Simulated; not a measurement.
Given:

FeLi2Nb4O12:
```xyz
19
Lattice="-5.1769 0.0000 0.0000 -2.5878 2.0897 8.5411 -2.5830 4.8731 0.0000" Properties=species:S:1:pos:R:3 pbc="T T T"
Fe    -7.7606     5.5882     3.4285
Li    -5.1711     4.0672     7.5521
Li    -2.5917     2.2919     5.4633
Nb    -2.6086     1.7345     2.0113
Nb    -7.7542     5.1835     6.4904
Nb    -5.2109     3.4638     4.2405
Nb    -7.7414     4.8607     0.0176
O     -4.1872     2.4766     2.6758
O     -9.3953     6.0029     6.8931
O     -6.7362     2.1110     3.6382
O     -6.6819     5.6796     7.8800
O     -3.5134     0.8222     0.4448
O     -3.5373     4.2518     4.6981
O     -2.0207     3.0781     0.9141
O     -4.5438     1.6295     5.2342
O     -5.9086     4.8212     3.1431
O     -3.2345     3.3963     7.3484
O     -0.9181     0.4826     1.5913
O     -6.1989     3.8699     5.7938
```
The run is spin-polarised, in the one order tried: ferromagnetic.

This is the r²SCAN-relaxed structure.

Task: All from the unnamed program at the r²SCAN level (PAW), unless another level is named. Predict the Bader charges.

Result: Fe +1.53, Li +0.91, Nb +2.84 to +2.90, O -1.30 to -1.15 e.

Space group P1. The start of the workflow was typed in or built on a structure type; neither database checked (COD, Materials Project) lists it. Its standing as an ambient phase is unchecked. The r²SCAN relaxation kept the symmetry of its start; its stability against distortions is not shown here. Spin order of the final state: ferromagnetic, the only order run, not a proven ground state. Other orbital occupations within this spin state were not tried. No Hubbard U is applied.

Potentials: the later of the program's two PAW sets.
